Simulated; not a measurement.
According to plane-wave PAW PBE, GaCo in the CsCl type structure (Pm-3m) relaxes to a = 2.881 Å. Against the elements it lies at -0.26 eV/atom, with no fitted shifts.

Electronic character: metallic (no gap). The magnetic state found is non-magnetic (starting moments vanished).

The cell was relaxed with PBE under the symmetry of its start. The workflow began spin-polarised and lost its moments. The cell computed holds one magnetic atom, so no antiferromagnetic order was within reach. The references are the lowest solids computed at this level, not always the standard phases. Spin–orbit coupling is left out wherever it is not named.

Potentials: the later of the program's two PAW sets.
